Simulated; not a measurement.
Input file for the program:

Input:
```yaml
crystal:
  lattice:
    - [2.0030626877, -5.0447255767, 0.0]
    - [2.0030626877, 5.0447255767, 0.0]
    - [0.0, 0.0, 3.7723081694]
  atoms:
    - { symbol: Sc, position: [0.8634820497, 0.1365179503, 0.75] }
    - { symbol: Sc, position: [0.1365179503, 0.8634820497, 0.25] }
    - { symbol: Ge, position: [0.5897249511, 0.4102750489, 0.75] }
    - { symbol: Ge, position: [0.4102750489, 0.5897249511, 0.25] }
kpoints:
  mp_grid: { grid: [11, 11, 11] }
hamiltonian:
  xc: r2scan
  pseudopotentials: { kind: paw }
scf:
  occupations: { method: gaussian, width: 0.05 }
relax:
  f_tol: 0.01
  max_steps: 60
  cell: { stress_tol: 0.015 }
output: { eigenvalues: true }
```

Output (shortened):

```
Pseudopotential: Sc, paw, valence charge 11
Pseudopotential: Ge, paw, valence charge 14
Functional definition: r2SCAN
Crystal: 4 atoms, lattice volume = 76.238 Å³
Basis set: ecut = 500 eV, 1897 PW (Γ), exchange–correlation on 160×160×120 points (64 copies of the dense FFT grid, shifted against one another)
Bands: 30, of which v1, the nominal top of the filled ones, is band 25 counted from 1 (24 counted from 0)
Symmetry: 8 space group operations
Space group: Cmcm (ITA 63), of the structure as read, at distance tolerance 4.2e-5 Å
k-points: 216 of 1331
SCF iter   1: F=—  HF=-12890.563102 eV  |F-HF|=—  |Δ(HF+E_count)|=         —  Δρ=1.17e-2  dr2=1.48e-1  dr2_τ=1.42e-2  ethr=1.77e-3  ⟨swp⟩=5.4  Hψ=26018  notcnv=0
preconditioner: auto → Kerker (q_TF=auto, 2.543 Å⁻¹)
SCF iter   2: F=—  HF=-12890.615900 eV  |F-HF|=—  |Δ(HF+E_count)|=   5.28e-2  Δρ=4.73e-3  dr2=2.89e-2  dr2_τ=7.39e-4  ethr=2.96e-4  ⟨swp⟩=3.4  Hψ=14464  notcnv=0  defer=163
SCF iter   3: F=—  HF=-12890.611874 eV  |F-HF|=—  |Δ(HF+E_count)|=   4.03e-3  Δρ=1.90e-3  dr2=3.63e-3  dr2_τ=1.78e-4  ethr=5.79e-5  ⟨swp⟩=2.2  Hψ=8683  notcnv=0  defer=163
SCF iter   4: F=—  HF=-12890.612335 eV  |F-HF|=—  |Δ(HF+E_count)|=   4.61e-4  Δρ=7.53e-4  dr2=4.42e-4  dr2_τ=3.36e-5  ethr=7.26e-6  ⟨swp⟩=2.7  Hψ=9810  notcnv=0  defer=163
SCF iter   5: F=—  HF=-12890.612541 eV  |F-HF|=—  |Δ(HF+E_count)|=   2.05e-4  Δρ=1.77e-4  dr2=3.49e-5  dr2_τ=6.95e-7  ethr=8.84e-7  ⟨swp⟩=3.0  Hψ=11765  notcnv=0  defer=163
SCF iter   6: F=—  HF=-12890.612567 eV  |F-HF|=—  |Δ(HF+E_count)|=   2.64e-5  Δρ=4.96e-5  dr2=1.80e-6  dr2_τ=7.18e-8  ethr=6.99e-8  ⟨swp⟩=2.0  Hψ=8139  notcnv=0  defer=163
SCF iter   7: F=—  HF=-12890.612568 eV  |F-HF|=—  |Δ(HF+E_count)|=   1.18e-6  Δρ=1.28e-5  dr2=2.42e-7  dr2_τ=3.91e-9  ethr=3.60e-9  ⟨swp⟩=2.3  Hψ=8970  notcnv=0  defer=163
SCF iter   8: F=-12890.612568 eV  HF=-12890.612568 eV  |F-HF|=1.41e-9  |Δ(HF+E_count)|=   9.43e-8  Δρ=2.60e-6  dr2=8.05e-9  dr2_τ=1.52e-10  ethr=2.00e-10  ⟨swp⟩=7.5  Hψ=23428  notcnv=0
SCF 1 converged in 8 iterations: F = -12890.612568 eV  dr2 = 8.05e-9
relax step   1: F+E_penalty+E_count = -12890.61256829 eV  Δ(F+E_penalty+E_count) = +0.000e0 eV  max|allowed force component| = 9.664e-3 eV/Å  Δτ_max = 0.0000 Å  P = -0.037 GPa  Ω = 76.238 Å³  (8 SCF iters, dr2 threshold 1.00e-7 eV, accepted)
Crystal: 4 atoms, lattice volume = 76.222 Å³
Basis set: ecut = 500 eV, 1905 PW (Γ), exchange–correlation on 160×160×120 points (64 copies of the dense FFT grid, shifted against one another)
iter 1 solved again at ethr=1.41e-7 eV; its pass at ethr=3.10e-3 eV (dr2=7.07e-5 eV) is discarded
SCF iter   1: F=—  HF=-12890.611922 eV  |F-HF|=—  |Δ(HF+E_count)|=         —  Δρ=3.53e-4  dr2=8.68e-5  dr2_τ=5.99e-4  ethr=1.41e-7  ⟨swp⟩=2.9  Hψ=34613  notcnv=0
preconditioner: auto → Kerker (q_TF=auto, 2.543 Å⁻¹)
SCF iter   2: F=—  HF=-12890.612650 eV  |F-HF|=—  |Δ(HF+E_count)|=   7.28e-4  Δρ=2.14e-4  dr2=3.23e-5  dr2_τ=4.45e-7  ethr=1.41e-7  ⟨swp⟩=2.0  Hψ=11881  notcnv=0
SCF iter   3: F=—  HF=-12890.612647 eV  |F-HF|=—  |Δ(HF+E_count)|=   2.95e-6  Δρ=4.40e-5  dr2=1.91e-6  dr2_τ=1.85e-7  ethr=6.45e-8  ⟨swp⟩=2.0  Hψ=7774  notcnv=0
SCF iter   4: F=—  HF=-12890.612647 eV  |F-HF|=—  |Δ(HF+E_count)|=   1.96e-7  Δρ=2.10e-5  dr2=3.39e-7  dr2_τ=2.88e-8  ethr=3.82e-9  ⟨swp⟩=2.0  Hψ=7828  notcnv=0
SCF iter   5: F=-12890.612647 eV  HF=-12890.612647 eV  |F-HF|=4.93e-9  |Δ(HF+E_count)|=   8.89e-8  Δρ=8.27e-6  dr2=6.12e-8  dr2_τ=2.32e-9  ethr=3.59e-10  ⟨swp⟩=4.1  Hψ=19864  notcnv=0
SCF 2 converged in 5 iterations: F = -12890.612647 eV  dr2 = 6.12e-8
relax step   2: F+E_penalty+E_count = -12890.61264745 eV  Δ(F+E_penalty+E_count) = -7.916e-5 eV  max|allowed force component| = 2.470e-2 eV/Å  Δτ_max = 0.0014 Å  P = -0.021 GPa  Ω = 76.222 Å³  energy of the carried Pulay correction = +9.003e-6 eV  (5 SCF …
Crystal: 4 atoms, lattice volume = 76.201 Å³
iter 1 solved again at ethr=4.14e-8 eV; its pass at ethr=3.10e-3 eV (dr2=2.07e-5 eV) is discarded
SCF iter   1: F=—  HF=-12890.612666 eV  |F-HF|=—  |Δ(HF+E_count)|=         —  Δρ=1.89e-4  dr2=2.27e-5  dr2_τ=1.99e-4  ethr=4.14e-8  ⟨swp⟩=2.8  Hψ=33570  notcnv=0
preconditioner: auto → Kerker (q_TF=auto, 2.543 Å⁻¹)
SCF iter   2: F=—  HF=-12890.612863 eV  |F-HF|=—  |Δ(HF+E_count)|=   1.98e-4  Δρ=1.23e-4  dr2=1.03e-5  dr2_τ=1.06e-7  ethr=4.14e-8  ⟨swp⟩=2.0  Hψ=11875  notcnv=0
SCF iter   3: F=—  HF=-12890.612863 eV  |F-HF|=—  |Δ(HF+E_count)|=   8.71e-7  Δρ=2.16e-5  dr2=3.26e-7  dr2_τ=6.01e-8  ethr=2.06e-8  ⟨swp⟩=2.0  Hψ=7976  notcnv=0
SCF iter   4: F=—  HF=-12890.612863 eV  |F-HF|=—  |Δ(HF+E_count)|=   1.28e-7  Δρ=1.29e-5  dr2=1.06e-7  dr2_τ=8.63e-9  ethr=1.77e-10  ⟨swp⟩=4.4  Hψ=21256  notcnv=0
SCF iter   5: F=-12890.612863 eV  HF=-12890.612863 eV  |F-HF|=9.26e-9  |Δ(HF+E_count)|=   2.61e-8  Δρ=5.95e-6  dr2=2.82e-8  dr2_τ=1.22e-9  ethr=1.77e-10  ⟨swp⟩=4.3  Hψ=20515  notcnv=0
SCF 3 converged in 5 iterations: F = -12890.612863 eV  dr2 = 2.82e-8
relax step   3: F+E_penalty+E_count = -12890.61286273 eV  Δ(F+E_penalty+E_count) = -2.153e-4 eV  max|allowed force component| = 3.975e-3 eV/Å  Δτ_max = 0.0019 Å  P = +0.003 GPa  Ω = 76.201 Å³  energy of the carried Pulay correction = +1.903e-5 eV  (5 SCF …
Crystal: 4 atoms, lattice volume = 76.201 Å³
iter 1 solved again at ethr=1.95e-8 eV; its pass at ethr=3.10e-3 eV (dr2=9.76e-6 eV) is discarded
SCF iter   1: F=—  HF=-12890.612840 eV  |F-HF|=—  |Δ(HF+E_count)|=         —  Δρ=2.64e-5  dr2=3.79e-8  dr2_τ=3.70e-8  ethr=1.95e-8  ⟨swp⟩=3.3  Hψ=42347  notcnv=0
preconditioner: auto → Kerker (q_TF=auto, 2.543 Å⁻¹)
SCF iter   2: F=—  HF=-12890.612845 eV  |F-HF|=—  |Δ(HF+E_count)|=   5.01e-6  Δρ=1.36e-5  dr2=1.75e-8  dr2_τ=3.04e-8  ethr=7.58e-11  ⟨swp⟩=2.0  Hψ=10387  notcnv=0
SCF iter   3: F=—  HF=-12890.612847 eV  |F-HF|=—  |Δ(HF+E_count)|=   1.61e-6  Δρ=2.94e-6  dr2=4.74e-9  dr2_τ=1.03e-9  ethr=3.50e-11  ⟨swp⟩=2.0  Hψ=7974  notcnv=0
SCF iter   4: F=—  HF=-12890.612847 eV  |F-HF|=—  |Δ(HF+E_count)|=   2.69e-8  Δρ=1.68e-6  dr2=7.60e-10  dr2_τ=4.29e-10  ethr=9.47e-12  ⟨swp⟩=3.0  Hψ=11851  notcnv=0
SCF iter   5: F=—  HF=-12890.612847 eV  |F-HF|=—  |Δ(HF+E_count)|=   2.40e-8  Δρ=1.51e-7  dr2=2.85e-11  dr2_τ=1.50e-12  ethr=1.52e-12  ⟨swp⟩=2.0  Hψ=7984  notcnv=0
SCF iter   6: F=-12890.612847 eV  HF=-12890.612847 eV  |F-HF|=1.82e-12  |Δ(HF+E_count)|=  4.55e-11  Δρ=4.83e-8  dr2=1.69e-12  dr2_τ=1.36e-13  ethr=1.00e-12  ⟨swp⟩=4.0  Hψ=26127  notcnv=0
SCF 4 converged in 6 iterations: F = -12890.612847 eV  dr2 = 1.69e-12
relax step   4: F+E_penalty+E_count = -12890.61284697 eV  Δ(F+E_penalty+E_count) = +1.576e-5 eV  max|allowed force component| = 3.941e-3 eV/Å  Δτ_max = 0.0000 Å  P = +0.003 GPa  Ω = 76.201 Å³  stress off target by 6.27e-3 GPa  SCF on the basis re-selected at …
basis re-selected at this cell: Δ(F+E_penalty+E_count) = +1.576e-5 eV, ΔP =  0.000 GPa vs the last step
the relaxation is at rest under the 8 symmetry operations that the run kept from its start: a minimum is not shown …
SCF converged after 6 iterations
Free energy (F): -12890.612847 eV
Harris-Foulkes:  -12890.612847 eV  (|F-HF|=1.82e-12)
Internal energy: -12890.610547 eV  (E = F + TS)
E sigma→0 (E₀):  -12890.611697 eV
Entropy (-TS):   -0.002300 eV (-0.575 meV/atom)
Fermi energy:    11.754466 eV
--- Per-component energies (eV) ---
  E_band       = -529.093952
  E_kinetic    = 749.695764
  E_local      = -6027.379719  (includes V_loc(G=0)·N_el)
  E_nonlocal   = 1002.084852
  E_hartree    = 2519.302269
  E_xc         = -342.925049
  E_vxc        = -425.187221  (∫ρ·V_xc dr)
  E_paw        = -5995.689541  (= ΣΔE_a)
  E_vpaw       = -893.471741  (= ΣTr[D̂ρ^β])
  E_aug_tail   = 0.000047  (compensation charges beyond the density's cutoff)
  E_vtau       = 26.559510  (kinetic-family band-sum trace: ∫τ·v_τ [+ j·A + Jᵃ·Aᵃ] dr)
  E_ewald      = -4793.050654
  E_core_change = -2.648515  (= ΣΔE_core)
  E_smearing   = -0.002300  (= −TS)
  E_closure    =  0.000000  (closes the sum)
  Σ components = -12890.612847   (vs F -12890.612847, Δ=0.00e0)
  [band-id]    e_kinetic+e_local+e_nonlocal+2·e_hartree+e_vxc+e_vpaw+e_augmentation_tail+e_vtau = -529.093970   (vs E_band -529.093952, Δ=-1.84e-5)
--- Forces (eV/Å), atoms counted from 1 ---
  atom   1  Sc     0.00000000     0.00394137     0.00000000
  atom   2  Sc     0.00000000    -0.00394137     0.00000000
  atom   3  Ge     0.00000000     0.00371262     0.00000000
  atom   4  Ge     0.00000000    -0.00371262     0.00000000
  max |Σ_I F_I| component: 8.33e-17 eV/Å
--- Stress (GPa, compression-positive) ---
        0.006009       0.000000       0.000000
        0.000000       0.006268       0.000000
        0.000000       0.000000      -0.002004
  P = ⅓ Tr σ = 0.0034 GPa (0.034 kbar)
--- Band table (eV; the first three rows and the last of 216) ---
  k-point 0: bands = ["-39.9027", "-39.8730", "-17.6632", "-17.5745", "-17.5548", "-17.5504", "-17.4774", "-17.4715", "-13.2540", "-13.2040", "-13.1313", "-13.1193", "-13.1053", "-13.0781", "-13.0737", "-13.0508", "-13.0315", "-13.0178", "-0.2845", "4.4055", …
  k-point 1: bands = ["-39.9018", "-39.8734", "-17.6592", "-17.5740", "-17.5585", "-17.5510", "-17.4806", "-17.4784", "-13.2512", "-13.2006", "-13.1298", "-13.1205", "-13.1072", "-13.0799", "-13.0708", "-13.0512", "-13.0312", "-13.0194", "-0.1916", "4.4165", …
  k-point 2: bands = ["-39.8993", "-39.8744", "-17.6475", "-17.5728", "-17.5680", "-17.5525", "-17.4971", "-17.4901", "-13.2428", "-13.1908", "-13.1261", "-13.1249", "-13.1109", "-13.0851", "-13.0647", "-13.0522", "-13.0306", "-13.0233", "0.0848", "4.3914", …
  k-point 215: bands = ["-39.8847", "-39.8839", "-17.6598", "-17.6548", "-17.5673", "-17.5577", "-17.4903", "-17.4864", "-13.1900", "-13.1690", "-13.1363", "-13.1195", "-13.1181", "-13.1180", "-13.0521", "-13.0519", "-13.0306", "-13.0302", "2.2724", "3.0261", …
--- Relaxed structure (3 steps of the walk, 3 accepted, 1 SCFs on fresh bases) ---
  F+E_penalty+E_count = -12890.61284697 eV   max|allowed force component| = 3.941e-3 eV/Å   (the final SCF, on the basis selected at the relaxed cell)
  cell:  # Å, volume = 76.2014 Å³
    - [2.0075959147116267, -5.042760441645412, 0.0]
    - [2.0075959147116267, 5.042760441645412, 0.0]
    - [0.0, 0.0, 3.763469622360494]
  atoms:
    - { symbol: Sc, position: [0.8634918812117198, 0.13650811878828023, 0.7500000000000001] }
    - { symbol: Sc, position: [0.13650811878828023, 0.8634918812117198, 0.25000000000000006] }
    - { symbol: Ge, position: [0.5896691751857193, 0.41033082481428074, 0.7500000000000001] }
    - { symbol: Ge, position: [0.41033082481428074, 0.5896691751857193, 0.25000000000000006] }
```

Cost: around 2.4 core-minutes (rough) on shared cores.

The first step of the workflow began from a Materials Project structure, measured or hypothetical; the Crystallography Open Database copy checked does not list it. Its standing as an ambient phase is unchecked. Symmetry was held in the r²SCAN relaxation; its stability against distortions is not shown here. No spin polarisation was allowed. Scalar-relativistic: spin–orbit coupling is off unless named, which matters more the heavier the elements.

Potentials: the later of the program's two PAW sets.

The program is a plane-wave DFT code.
